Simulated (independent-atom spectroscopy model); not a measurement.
## K₂TcCl₆: electron backscattering and penetration

Material: K₂TcCl₆, density 2.731 g/cm³ (from a DFT-relaxed cell). Simulated by single-scattering Monte Carlo in a thick homogeneous target (6000 tracks per energy, so values carry statistical noise): Dirac partial-wave elastic cross sections of free atoms and continuous slowing down by the Joy-Luo formula, without straggling or secondary electrons. Tracks are followed down to 3 % of the beam energy or 100 eV, whichever is larger.

Input settings:

```yaml
task: "sem"
elements: ["K", "Tc", "Cl"]
counts: [2, 1, 6]
density: 2.731   # g/cm^3
beam_energy: [3, 15, 50]   # keV
tilt: 30   # deg
```

Beam tilt 30° from the normal.

| beam (keV) | backscatter coefficient | mean exit energy / beam energy | depth holding 99 % of tracks (nm) | median deposition depth (nm) | radius holding 90 % of exits (nm) |
| --- | --- | --- | --- | --- | --- |
| 3 | 0.30 | 0.69 | 150 | 44 | 83 |
| 15 | 0.30 | 0.69 | 2000 | 610 | 1200 |
| 50 | 0.29 | 0.68 | 15000 | 4800 | 9600 |

Run: 2.3 s of CPU time on 1 thread of Intel(R) Xeon(R) Processor @ 2.60GHz (shared host), peak memory 0.87 GiB.
